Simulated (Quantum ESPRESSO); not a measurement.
```
CELL_PARAMETERS angstrom
      0.00000     3.81595     3.93159
      3.81595     0.00000     3.93159
      3.81596     3.81596     0.00000
ATOMIC_POSITIONS crystal
  Na 0.50000 0.50000 0.50000
  P  0.00000 0.00000 0.00000
  F  0.79219 0.79219 0.20781
  F  0.20781 0.20781 0.79219
  F  0.21326 0.78674 0.78674
  F  0.78674 0.21326 0.21326
  F  0.78674 0.21326 0.78674
  F  0.21326 0.78674 0.21326
```
The cell was made here from a computed Materials Project entry: strained by +2 % along the cube axis and by -1 % across it, atoms relaxed (PBE without dispersion, pw.x of a modified build of Quantum ESPRESSO, symmetry kept). The parent is NaPF6 in Fm-3m; whether this form has been observed was not checked. Stability against distortions was not tested.

A lattice sum over point charges, one formal value an element (Na +1, P +5, F -1), with no Sternheimer factor, costs far less than a self-consistent run. Taken along the main axis of each site's self-consistent tensor, it gives:

```tsv
site	V along that axis, point charges (a.u.)
Na (atom 1)	0.005
F1 (atoms 3, 4)	0.322
F2 (atoms 5, 6, 7, 8)	0.331
```

Question: How do the values of a PBE PAW density (pw.x of Quantum ESPRESSO, JTH datasets) with the all-electron reconstruction of Petrilli and co-workers compare?

Answer: 
```
site  Vzz, PAW (a.u.)  PAW over point charges
----  ---------------  ----------------------
Na              0.056                      12
F1              2.117                     6.6
F2              2.090                     6.3
```
  Cores are frozen. Against all-electron runs on small test molecules, this scheme's |Vzz| missed by −6 to +4 % (−29 % in KF) on F. Na had no test against all-electron runs.
